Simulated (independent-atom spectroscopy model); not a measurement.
## X-ray reflectivity of CoSi₂ / B₄C / VO₂ / GaP / SrTiO₃

Simulated: specular X-ray reflectivity by Parratt recursion with Névot-Croce roughness and Henke factors; no beam divergence or background; θ is the grazing angle of incidence, not 2θ. Photon energy 8047.8 eV; layers from the top.

```csv
layer,density (g/cm³),thickness (nm),roughness of its top (nm)
CoSi₂,4.32,5.88,0.22
B₄C,2.51,2.2,0.73
VO₂,4.06,8.33,0.41
GaP,4.08,1.83,0.29
SrTiO₃,5.12,substrate,0.3
```

| θ (°) | log₁₀ R |
| --- | --- |
| 0.1 | -0.02 |
| 0.15 | -0.04 |
| 0.2 | -0.06 |
| 0.25 | -0.12 |
| 0.3 | -0.59 |
| 0.35 | -1.04 |
| 0.4 | -1.52 |
| 0.45 | -1.79 |
| 0.5 | -1.63 |
| 0.55 | -1.67 |
| 0.6 | -1.93 |
| 0.65 | -2.38 |
| 0.7 | -2.73 |
| 0.75 | -2.81 |
| 0.8 | -3.07 |
| 0.85 | -3.96 |
| 0.9 | -3.87 |
| 0.95 | -3.18 |
| 1 | -3.03 |
| 1.05 | -3.13 |
| 1.1 | -3.34 |
| 1.15 | -3.40 |
| 1.2 | -3.34 |
| 1.25 | -3.39 |
| 1.3 | -3.67 |
| 1.35 | -4.27 |
| 1.4 | -4.63 |
| 1.45 | -4.20 |
| 1.5 | -4.12 |
| 1.55 | -4.29 |
| 1.6 | -4.38 |
| 1.65 | -4.20 |
| 1.7 | -4.09 |
| 1.75 | -4.17 |
| 1.8 | -4.46 |
| 1.85 | -4.80 |
| 1.9 | -4.77 |
| 1.95 | -4.65 |
| 2 | -4.74 |
| 2.05 | -4.91 |
| 2.1 | -4.87 |
| 2.15 | -4.70 |
| 2.2 | -4.66 |
| 2.25 | -4.81 |
| 2.3 | -5.07 |
| 2.35 | -5.19 |
| 2.4 | -5.13 |
| 2.45 | -5.17 |
| 2.5 | -5.39 |
| 2.55 | -5.51 |
| 2.6 | -5.30 |
| 2.65 | -5.15 |
| 2.7 | -5.18 |
| 2.75 | -5.36 |
| 2.8 | -5.52 |
| 2.85 | -5.46 |
| 2.9 | -5.42 |
| 2.95 | -5.56 |
| 3 | -5.87 |
| 3.05 | -5.98 |

The reflectivity stays below one half from 0.3° on. Away from its ends the grid shows 10 minima deeper than 0.02 in log₁₀ R, and log₁₀ R is -6.0 at 3.05°.
